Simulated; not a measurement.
Input:

TiC (rock salt)

```cif
data_CTi
_chemical_formula_sum 'Ti1 C1'
_space_group_name_H-M_alt 'P 1'
_space_group_IT_number 1
_cell_length_a 3.06385
_cell_length_b 3.06385
_cell_length_c 3.06385
_cell_angle_alpha 60.000
_cell_angle_beta 60.000
_cell_angle_gamma 60.000
loop_
_space_group_symop_operation_xyz
  'x, y, z'
loop_
_atom_site_label
_atom_site_type_symbol
_atom_site_fract_x
_atom_site_fract_y
_atom_site_fract_z
_atom_site_occupancy
Ti1 Ti 0.00000 0.00000 0.00000 1
C1 C 0.50000 0.50000 0.50000 1
```

E(V) scan at fixed shape, V₀ the volume above. Symmetry pins the atoms to their sites.

The numbers are results of PBE (plane waves to 420 eV, PAW, scalar-relativistic), not measurements. k mesh 18×18×18 (Γ-centred), Fermi-Dirac smearing 0.05 eV. E stands for the smeared free energy. Compression counts positive. The relaxation of TiC began in Pnma and ended in this group. TiC is run without spin polarisation. TiC was relaxed with its symmetry unable to fall. ΔE is measured from the relaxed starting cell.

The scan covers V/V₀ from 0.840 to 1.160 in 11 points.

What is ΔE at V/V₀ = 1.160?

158 meV/atom.

What pressure does the cell carry at V/V₀ = 0.840?

61.7 GPa.

What is ΔE at V/V₀ = 0.840?

271 meV/atom.

(A scan under strain: stresses follow from slopes of the energy per volume, elastic moduli from its curvatures.)
